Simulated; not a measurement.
**Ga$_{2}$Pt, relaxation**

Input:

```yaml
crystal:
  lattice:
    - [4.24052, 0.0, 0.0]
    - [0.0, 4.24052, 0.0]
    - [0.0, 0.0, 2.63551]
  atoms:
    - { symbol: Ga, position: [0.0, 0.5, 0.5] }
    - { symbol: Ga, position: [0.5, 0.0, 0.5] }
    - { symbol: Pt, position: [0.0, 0.0, 0.0] }
  symmetry: { tolerance: 0.0003 }
kpoints:
  mp_grid: { grid: [7, 7, 12], shift: [0, 0, 0] }
magnetization:
  spin_polarized: false
scf:
  occupations: { method: fermi_dirac }
  lower_state_search: "off"
hamiltonian:
  pseudopotentials: { kind: paw }
  xc: r2scan
basis:
  ecutwfc: 500
  fft_grid_basis: typed
relax:
  max_steps: 60
  cell: { p_target: 0.0 }
output:
  forces: true
  stress: true
  eigenvalues: true
  bader: true
  populations: true
  elf: true
  write_potential: true
  volumetric_format: npy
  dos:
    e_range: [-12, 8]
    de: 0.05
    projected: { site_lists: { Ga: [Ga], Pt: [Pt] } }
  write_density: true
checkpoint:
  read: saved_state
```

The command:

```bash
dft run input.yaml --threads 2 --pin off --max-ram 2560MiB --backend cpu --events-out ev --progress --plain --runs-dir out
```

Origin of the cell: a known structure type with other elements, at an estimated volume, so it need not be a known compound.

The smearing width isn't typed, so it takes its default of 0.1 eV.

The saved state is a converged single point of the same cell.

Steps («new basis» is an SCF on plane waves selected anew at the same cell):

```
step  ΔF (meV/atom)  max force component (eV/Å)  P (GPa)  volume (Å³)  SCF iterations   step was
   1            0.0                       0.000    24.26        47.39               7   accepted
   2         -158.5                       0.000     5.17        52.57               8   accepted
   3         -175.2                       0.000     1.14        54.03               8   accepted
   4         -181.7                       0.000    -0.35        54.46               7   accepted
   5         -193.4                       0.000    -0.21        53.82               7   accepted
   6         -203.8                       0.000     0.46        52.99               5   accepted
   7         -207.1                       0.000    -0.28        52.89               6   accepted
   8         -207.4                       0.000     0.02        52.84               5   accepted
   9         -210.1                       0.000     0.17        52.84               7  new basis
  10         -210.2                       0.000     0.02        52.86               5   accepted
  11         -210.2                       0.000     0.00        52.86               5   accepted
  12         -210.2                       0.000     0.00        52.86               5  new basis
```

The starting structure.

Space group P4/mmm (No. 123); the run's cell has a = 4.241 Å, b = 4.241 Å, c = 2.636 Å, α = 90.00°, β = 90.00°, γ = 90.00°. Shortest distances: Ga–Pt 2.50 Å, Ga–Ga 2.64 Å, Pt–Pt 2.64 Å.

The relaxed structure.

Space group P4/mmm (No. 123); the run's cell has a = 4.013 Å, b = 4.013 Å, c = 3.282 Å, α = 90.00°, β = 90.00°, γ = 90.00°. Shortest distances: Ga–Pt 2.59 Å, Ga–Ga 2.84 Å, Pt–Pt 3.28 Å.

```yaml
crystal:
  lattice:
    - [4.01287, 0.00000, 0.00000]
    - [0.00000, 4.01287, 0.00000]
    - [0.00000, 0.00000, 3.28243]
  atoms:
    - { symbol: Ga, position: [0.00000, 0.50000, 0.50000] }
    - { symbol: Ga, position: [0.50000, 0.00000, 0.50000] }
    - { symbol: Pt, position: [0.00000, 0.00000, 0.00000] }
```

| Property | Result |
| --- | --- |
| Free energy lowered by | 210.2 meV/atom |
| Volume change | 11.53 % |
| Final pressure | 0.00 GPa |
| Relaxation steps listed | 12 |
| Formation energy (elements under the same functional, gases as molecules, uncorrected) | -0.322 eV/atom |
| Gap on the mesh | none (metal) |

Caveats: no dispersion correction, so spacings can come out too large where layers or molecules are weakly bound; no moments, though an odd count or open d shells may carry them; no spin-orbit coupling, though heavy elements are present; the relaxation held the start's symmetry, so the end may be a saddle point.

It ran for 49 s on 2 threads of Intel(R) Xeon(R) 6975P-C (Granite Rapids) (shared host), peak memory 0.6 GiB, from a saved density.
